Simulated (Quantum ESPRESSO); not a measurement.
**How field gradients follow strain in Cs$_{2}$NaScCl$_{6}$ (Fm-3m)**

```yaml
crystal:
  lattice:
    - [0.00000, 5.33247, 5.33247]
    - [5.33247, 0.00000, 5.33247]
    - [5.33247, 5.33247, 0.00000]
  atoms:
    - { symbol: Cs, position: [0.75000, 0.75000, 0.75000] }
    - { symbol: Cs, position: [0.25000, 0.25000, 0.25000] }
    - { symbol: Na, position: [0.50000, 0.50000, 0.50000] }
    - { symbol: Sc, position: [0.00000, 0.00000, 0.00000] }
    - { symbol: Cl, position: [0.76473, 0.23527, 0.23527] }
    - { symbol: Cl, position: [0.23527, 0.76473, 0.76473] }
    - { symbol: Cl, position: [0.23527, 0.76473, 0.23527] }
    - { symbol: Cl, position: [0.76473, 0.23527, 0.76473] }
    - { symbol: Cl, position: [0.23527, 0.23527, 0.76473] }
    - { symbol: Cl, position: [0.76473, 0.76473, 0.23527] }
```
Geometry: a computed entry of the Materials Project; it was not checked against measured cells. It is Cs2NaScCl6 in Fm-3m; whether this form has been observed was not checked. Stability against distortions was not tested. The run has no spin polarisation.

Isotropic strain: all lattice vectors are scaled together, so the volume changes by about three times as much; fractional positions kept.

Method: field gradients by a PBE PAW density (pw.x of a modified build of Quantum ESPRESSO, JTH datasets) with the all-electron reconstruction of Petrilli and co-workers, 30 Ha, k-mesh 4×4×4 through Γ. Values are those of the named site's first atom. Cores are frozen. Against all-electron runs on small test molecules, this scheme's |Vzz| missed by −11 % on Sc, −3 to −9 % on Cl. Cs, Na had no test against all-electron runs. Spin–orbit coupling is left out, a limit on Cs. The structure is static (0 K, no zero-point motion).

Unchanged cell: Vzz Cl (a.u.) = 0.623.

Problem. How do these values move along the path (lattice scale factor: 0.98, 1.02)?

Solution. 
```tsv
lattice scale factor	Vzz Cl (a.u.)
0.98	0.548
1	0.623
1.02	0.693
```
